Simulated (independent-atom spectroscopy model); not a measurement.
**Ta₃C₂: ion backscattering**

Material: Ta₃C₂, density 14.708 g/cm³ (from a DFT-relaxed cell). Calculated for a thin film: kinematic factor at the mean atomic weight, Rutherford cross section in the laboratory frame with L'Ecuyer screening, area = atoms × cross section. Energy loss, isotope splitting and nuclear resonances are left out, resolution is ideal, and atoms about as light as the ion give no peak.

Conditions: 2 MeV ⁴He ions, scattering angle 150°.

```tsv
energy (keV)	assignment	relative intensity	kinematic factor	cross section (b/sr)
547	C	0.37	0.2736	0.0436
1841	Ta	100.0	0.9207	7.81
```
